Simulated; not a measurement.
Task: Monolayer Au (flat honeycomb-type, P6/mmm in the vacuum cell, 2 atoms) is relaxed with PBE in a plane-wave PAW code. What in-plane lattice constant results?

Result: a = 4.475 Å.

Electronic character: metallic. Work function: 5.84 eV. Gap with spin–orbit coupling: none. Highest zone-centre frequency: 161 cm^-1. Dynamical stability at Γ: no clearly imaginary mode.

The layer was typed in or built on a layer type; whether it exists free-standing was not checked. It is flat by the symmetry kept. The cell was relaxed with PBE under the symmetry of its start. As this level gives no gap, phonon frequencies hold no LO–TO term and depend on the k-mesh and smearing (Fermi–Dirac, 0.1 eV here). Spin–orbit coupling is left out wherever it is not named.

Potentials: the later of the program's two PAW sets.
